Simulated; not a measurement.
A run. Input:

Input:
```yaml
crystal:
  lattice:
    - [3.2363250148, 4.3550132123, 0.0]
    - [-3.2363250148, 4.3550132123, 0.0]
    - [-2.6745381865, 0.0, 6.2690184617]
  atoms:
    - { symbol: Ca, position: [0.329765631, 0.329765631, 0.25] }
    - { symbol: Ca, position: [0.670234369, 0.670234369, 0.75] }
    - { symbol: Ge, position: [0.3155074425, 0.3155074425, 0.75] }
    - { symbol: Ge, position: [0.6844925575, 0.6844925575, 0.25] }
    - { symbol: Ge, position: [0.0, 0.0, 0.5] }
    - { symbol: Ge, position: [0.0, 0.0, 0.0] }
    - { symbol: O, position: [0.6897085908, 0.9055288372, 0.3986893159] }
    - { symbol: O, position: [0.3102914092, 0.0944711628, 0.6013106841] }
    - { symbol: O, position: [0.9055288372, 0.6897085908, 0.1013106841] }
    - { symbol: O, position: [0.0944711628, 0.3102914092, 0.8986893159] }
    - { symbol: O, position: [0.2490736884, 0.6336555499, 0.5698523305] }
    - { symbol: O, position: [0.7509263116, 0.3663444501, 0.4301476695] }
    - { symbol: O, position: [0.6336555499, 0.2490736884, 0.9301476695] }
    - { symbol: O, position: [0.3663444501, 0.7509263116, 0.0698523305] }
    - { symbol: O, position: [0.0715134575, 0.0715134575, 0.25] }
    - { symbol: O, position: [0.9284865425, 0.9284865425, 0.75] }
kpoints:
  mp_grid: { grid: [6, 6, 5] }
basis: { xc_grid: 2 }
hamiltonian:
  xc: lda
  pseudopotentials: { kind: paw }
scf:
  occupations: { method: gaussian, width: 0.01 }
relax:
  f_tol: 0.002
  max_steps: 60
  cell: { stress_tol: 0.03 }
output: { eigenvalues: true }
```

Output (shortened):

```
Pseudopotential: Ca, paw, valence charge 10
Pseudopotential: Ge, paw, valence charge 14
Pseudopotential: O, paw, valence charge 6
Functional definition: SPW92
Crystal: 16 atoms, lattice volume = 176.714 Å³
Basis set: ecut = 420 eV, 3445 PW (Γ), exchange–correlation on 80×80×96 points (8 copies of the dense FFT grid, shifted against one another)
Bands: 84, of which v1, the nominal top of the filled ones, is band 68 counted from 1 (67 counted from 0)
Symmetry: 4 space group operations
Space group: C2/c (ITA 15), of the structure as read, at distance tolerance 5.6e-5 Å
k-points: 55 of 180
SCF 1 converged in 8 iterations: F = -25970.546943 eV  dr2 = 1.65e-8
relax step   1: F+E_penalty+E_count = -25970.54694308 eV  Δ(F+E_penalty+E_count) = +0.000e0 eV  max|allowed force component| = 7.592e-3 eV/Å  Δτ_max = 0.0000 Å  P = +0.019 GPa  Ω = 176.714 Å³  (8 SCF iters, dr2 threshold 1.00e-7 eV, accepted)
Crystal: 16 atoms, lattice volume = 176.706 Å³
SCF 2 converged in 5 iterations: F = -25970.547016 eV  dr2 = 2.28e-9
relax step   2: F+E_penalty+E_count = -25970.54701553 eV  Δ(F+E_penalty+E_count) = -7.245e-5 eV  max|allowed force component| = 4.648e-3 eV/Å  Δτ_max = 0.0008 Å  P = +0.012 GPa  Ω = 176.706 Å³  energy of the carried Pulay correction = +4.921e-5 eV  (5 SCF …
Crystal: 16 atoms, lattice volume = 176.680 Å³
SCF 3 converged in 6 iterations: F = -25970.547188 eV  dr2 = 1.09e-9
relax step   3: F+E_penalty+E_count = -25970.54718761 eV  Δ(F+E_penalty+E_count) = -1.721e-4 eV  max|allowed force component| = 1.309e-3 eV/Å  Δτ_max = 0.0016 Å  P = -0.001 GPa  Ω = 176.680 Å³  energy of the carried Pulay correction = +2.007e-4 eV  (6 SCF …
Crystal: 16 atoms, lattice volume = 176.680 Å³
SCF 4 converged in 4 iterations: F = -25970.546952 eV  dr2 = 1.53e-11
relax step   4: F+E_penalty+E_count = -25970.54695208 eV  Δ(F+E_penalty+E_count) = +2.355e-4 eV  max|allowed force component| = 1.307e-3 eV/Å  Δτ_max = 0.0000 Å  P = -0.003 GPa  Ω = 176.680 Å³  stress off target by 4.41e-2 GPa  SCF on the basis re-selected at …
Crystal: 16 atoms, lattice volume = 176.672 Å³
SCF 5 converged in 5 iterations: F = -25970.546992 eV  dr2 = 3.32e-9
relax step   5: F+E_penalty+E_count = -25970.54699208 eV  Δ(F+E_penalty+E_count) = -4.000e-5 eV  max|allowed force component| = 1.757e-3 eV/Å  Δτ_max = 0.0006 Å  P = -0.006 GPa  Ω = 176.672 Å³  energy of the carried Pulay correction = +3.023e-5 eV  (5 SCF …
Crystal: 16 atoms, lattice volume = 176.672 Å³
SCF 6 converged in 5 iterations: F = -25970.546967 eV  dr2 = 2.21e-11
relax step   6: F+E_penalty+E_count = -25970.54696687 eV  Δ(F+E_penalty+E_count) = +2.521e-5 eV  max|allowed force component| = 1.763e-3 eV/Å  Δτ_max = 0.0000 Å  P = -0.006 GPa  Ω = 176.672 Å³  stress off target by 1.42e-2 GPa  SCF on the basis re-selected at …
SCF converged after 5 iterations
Stability not checked: this state was not tested for a lower state beside it, because too few of the mixer's solves of this state at the end of the SCF gave a …
Free energy (F): -25970.546967 eV
Harris-Foulkes:  -25970.546967 eV  (|F-HF|=1.46e-11)
Internal energy: -25970.546967 eV  (E = F + TS)
E sigma→0 (E₀):  -25970.546967 eV
Fermi energy:    9.524962 eV
--- Per-component energies (eV) ---
  E_band       = -758.423682
  E_kinetic    = 2765.852653
  E_local      = -14076.086835  (includes V_loc(G=0)·N_el)
  E_nonlocal   = 2351.493134
  E_hartree    = 5777.607077
  E_xc         = -1298.510108
  E_vxc        = -1537.389716  (∫ρ·V_xc dr)
  E_paw        = -10900.332556  (= ΣΔE_a)
  E_vpaw       = -1817.533350  (= ΣTr[D̂ρ^β])
  E_aug_tail   = 0.026151  (compensation charges beyond the density's cutoff)
  E_ewald      = -10599.765333
  E_core_change = 9.168851  (= ΣΔE_core)
  E_smearing   =  0.000000  (= −TS)
  E_closure    = 0.000000  (closes the sum)
  Σ components = -25970.546967   (vs F -25970.546967, Δ=0.00e0)
--- Forces (eV/Å), atoms counted from 1 ---
  atom   1  Ca     0.00000000    -0.00106961     0.00000000
  atom   2  Ca     0.00000000     0.00106961     0.00000000
  atom   3  Ge     0.00000000     0.00176258     0.00000000
  atom   4  Ge     0.00000000    -0.00176258     0.00000000
  atom   5  Ge     0.00000000     0.00000000     0.00000000
  atom   6  Ge     0.00000000     0.00000000     0.00000000
  atom   7  O     -0.00144323     0.00028141     0.00036998
  atom   8  O      0.00144323    -0.00028141    -0.00036998
  atom   9  O      0.00144323     0.00028141    -0.00036998
  atom  10  O     -0.00144323    -0.00028141     0.00036998
  atom  11  O      0.00084320    -0.00048185     0.00135365
  atom  12  O     -0.00084320     0.00048185    -0.00135365
  atom  13  O     -0.00084320    -0.00048185    -0.00135365
  atom  14  O      0.00084320     0.00048185     0.00135365
  atom  15  O      0.00000000     0.00091403     0.00000000
  atom  16  O      0.00000000    -0.00091403     0.00000000
  max |Σ_I F_I| component: 4.34e-19 eV/Å
--- Stress (GPa, compression-positive) ---
       -0.005646       0.000000      -0.004810
        0.000000      -0.014229       0.000000
       -0.004810       0.000000       0.000426
  P = ⅓ Tr σ = -0.0065 GPa (-0.065 kbar)
--- Band table (eV; the first three rows and the last of 55) ---
  k-point 0: bands = ["-29.1192", "-29.1087", "-15.8843", "-15.8457", "-15.8305", "-15.7958", "-15.7947", "-15.7806", "-15.7423", "-15.5915", "-15.5687", "-15.5497", "-15.5374", "-15.5204", "-15.5202", "-15.5193", "-15.4340", "-15.4333", "-15.3788", …
  k-point 1: bands = ["-29.1182", "-29.1097", "-15.8817", "-15.8527", "-15.8243", "-15.7974", "-15.7949", "-15.7846", "-15.7187", "-15.5896", "-15.5721", "-15.5494", "-15.5388", "-15.5381", "-15.5200", "-15.5193", "-15.4341", "-15.4336", "-15.3772", …
  k-point 2: bands = ["-29.1156", "-29.1123", "-15.8745", "-15.8641", "-15.8143", "-15.8046", "-15.7926", "-15.7893", "-15.6630", "-15.5970", "-15.5844", "-15.5769", "-15.5429", "-15.5401", "-15.5197", "-15.5194", "-15.4342", "-15.4341", "-15.3732", …
  k-point 54: bands = ["-29.1149", "-29.1125", "-15.8570", "-15.8486", "-15.8136", "-15.8062", "-15.8006", "-15.7970", "-15.6500", "-15.6104", "-15.5924", "-15.5841", "-15.5470", "-15.5462", "-15.5203", "-15.5202", "-15.4325", "-15.4320", "-15.3733", …
--- Relaxed structure (4 steps of the walk, 4 accepted, 2 SCFs on fresh bases) ---
  F+E_penalty+E_count = -25970.54696687 eV   max|allowed force component| = 1.763e-3 eV/Å   (the final SCF, on the basis selected at the relaxed cell)
  cell:  # Å, volume = 176.6721 Å³
    - [3.2352058190281396, 4.355492494587192, 0.0009238736571318816]
    - [-3.2352058190281396, 4.355492494587192, -0.0009238736571318816]
    - [-2.6718236529464563, 1.7156655315212555e-19, 6.268245794635155]
  atoms:
    - { symbol: Ca, position: [0.3298924895178367, 0.3298924895178367, 0.25] }
    - { symbol: Ca, position: [0.6701075104821632, 0.6701075104821634, 0.7499999999999999] }
    - { symbol: Ge, position: [0.31548036551201425, 0.31548036551201436, 0.7499999999999999] }
    - { symbol: Ge, position: [0.6845196344879856, 0.6845196344879856, 0.25] }
    - { symbol: Ge, position: [0.0, 0.0, 0.5] }
    - { symbol: Ge, position: [0.0, 0.0, 0.0] }
    - { symbol: O, position: [0.6896662820896149, 0.905804246605415, 0.3985944498227009] }
    - { symbol: O, position: [0.3103337179103849, 0.09419575339458497, 0.601405550177299] }
    - { symbol: O, position: [0.905804246605415, 0.6896662820896149, 0.10140555017729905] }
    - { symbol: O, position: [0.09419575339458491, 0.310333717910385, 0.898594449822701] }
    - { symbol: O, position: [0.24900599460619777, 0.6333851968560846, 0.5695217683252657] }
    - { symbol: O, position: [0.7509940053938022, 0.3666148031439152, 0.4304782316747342] }
    - { symbol: O, position: [0.6333851968560845, 0.24900599460619782, 0.9304782316747342] }
    - { symbol: O, position: [0.36661480314391526, 0.7509940053938021, 0.06952176832526578] }
    - { symbol: O, position: [0.07159867149475506, 0.07159867149475506, 0.25] }
    - { symbol: O, position: [0.9284013285052448, 0.928401328505245, 0.7499999999999999] }
```

Cost: about 7 core-minutes (a rough figure) on shared cores.

The first step of the workflow began from a Materials Project structure, measured or hypothetical; the Crystallography Open Database copy checked does not list it. COD files the formula under space group No. 1, 2, so this cell is another polymorph or a model. Whether it is the stable phase at ambient conditions was not checked. The cell was relaxed with LDA under the symmetry of its start; its stability against distortions is not shown here. Spin–orbit coupling is left out wherever it is not named.

Potentials: the later of the program's two PAW sets.

The program is a plane-wave DFT code.
